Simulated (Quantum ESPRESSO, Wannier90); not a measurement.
# Wannierisation of BN (P-6m2)

```xyz
4
Lattice="2.5022 0.0000 0.0000 -1.2511 2.1670 0.0000 0.0000 0.0000 6.7656" Properties=species:S:1:pos:R:3 pbc="T T T"
B      0.0000     0.0000     0.0000
B      1.2511    -0.7223     3.3828
N      1.2511    -0.7223     0.0000
N     -1.2511     0.7223     3.3828
```

Structure: Materials Project mp-604884, symmetrised, not relaxed again. Not found in the COD (Crystallography Open Database) copy used, which has the formula in other groups; not checked further. Method: PBEsol plane waves in Quantum ESPRESSO 7.5 (PseudoDojo norm-conserving files, 68 Ry, no spin polarisation, no spin-orbit coupling), Bloch states on a 12×12×4 mesh through Γ, Wannier90 4.0.1. Density: 18×18×6 mesh, cold smearing 0.01 Ry. The cell is built of weakly bound layers, chains or molecules, whose nearest atoms lie 3.38 Å apart. Database cells relaxed without dispersion often hold them too far apart, which can enlarge gaps and weakens couplings between them; spacing and stacking were not compared with the measured crystal.

A tight-binding model is made by disentanglement and projection with no localisation steps (num_iter = 0), so the 16 orbitals stay atom-like: hydrogen-like B: s;p; N: s;p, axes along x, y, z; frozen window up to 5.81 eV relative to the valence-band maximum. It follows pw.x to 5.5 meV rms for states up to 5.3 eV relative to the valence-band maximum. Matrix elements depend on this choice of orbitals and windows.

Q: What are the on-site energies relative to the valence-band maximum, and how fast do the hoppings decay?

A: 
```
atom  orbitals  energy (eV)
----  --------  -----------
B1           s         7.08
B1          pz         4.64
B1       px py         8.29
B2           s         7.14
B2          pz         4.75
B2       px py         8.25
N3           s        -5.94
N3          pz         0.10
N3       px py         0.93
N4           s        -5.97
N4          pz         0.19
N4       px py         0.97
```

```json
[
 {"distance of the centres (Å)": "1–2", "largest modulus (eV)": "6.7"},
 {"distance of the centres (Å)": "2–3", "largest modulus (eV)": "1.5"},
 {"distance of the centres (Å)": "3–4", "largest modulus (eV)": "0.71"},
 {"distance of the centres (Å)": "4–5", "largest modulus (eV)": "0.22"},
 {"distance of the centres (Å)": "5–6", "largest modulus (eV)": "0.11"},
 {"distance of the centres (Å)": "6–7", "largest modulus (eV)": "0.059"},
 {"distance of the centres (Å)": "7–8", "largest modulus (eV)": "0.022"},
 {"distance of the centres (Å)": "8–9", "largest modulus (eV)": "0.0057"},
 {"distance of the centres (Å)": "9–10", "largest modulus (eV)": "0.0048"},
 {"distance of the centres (Å)": "10–11", "largest modulus (eV)": "0.0053"},
 {"distance of the centres (Å)": "11–12", "largest modulus (eV)": "0.0033"},
 {"distance of the centres (Å)": "12–13", "largest modulus (eV)": "0.0035"}
]
```
